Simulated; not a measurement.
# Formation energy of RaSe in the rocksalt structure

Computed with an electronic-structure code (plane waves, PAW, 600 eV cutoff): PBEsol, scalar-relativistic, no spin polarisation, 8×8×8 k-mesh, Gaussian smearing of 0.05 eV; PAW files: the program's generated set soft_2.

The cell came from substitution into a structure type; whether the compound takes it is for experiment to say.

It takes space group Fm-3m (No. 225, cubic). The conventional cell has a = 6.745 Å, b = 6.745 Å, c = 6.745 Å, α = 90.00°, β = 90.00°, γ = 90.00°. Ra (site symmetry m-3m) has 6 Se at 3.37 Å as nearest neighbours. Se (site symmetry m-3m) has 6 Ra at 3.37 Å as nearest neighbours. (Shells end 15 % past the nearest neighbour.)

The elements were computed in their standard states with the same datasets, cutoff and functional (metals past bismuth relaxed, though not below 94.5 % of their measured volumes, the rest of the way estimated from pressure and bulk modulus). Absolute energies hang on the potentials; compare differences alone.

Energy of the relaxed cell (2 atoms, smearing extrapolated to zero): -20613.419 eV. Elements, in eV/atom: Ra -15185.392, Se -5424.208.

What is the formation energy?

[-20613.419 − (1 × -15185.392 + 1 × -5424.208)] / 2 = -1.91 eV/atom, or -184 kJ per mole of atoms.

The value is for 0 K, without zero-point energy. Uncorrected semilocal values for oxides, chalcogenides and halides often miss by tenths of an eV an atom. A negative value shows stability against the elements alone, not against other compounds or structures.

Formal charges Ra²⁺, Se²⁻ balance and leave closed shells on every ion, so a band insulator is expected, and the gap is 2.06 eV.

Kohn–Sham gaps of semilocal functionals lie under measured ones, often by a third or more. No spin–orbit coupling, a notable omission for heavy elements.

Time and hardware: 5 of the runs behind this (PBEsol single point; inputs of 2 atoms) took 2.6 to 7.3 s of wall time each (median 2.8 s), on 4 threads (processor not recorded). The program was a development build.
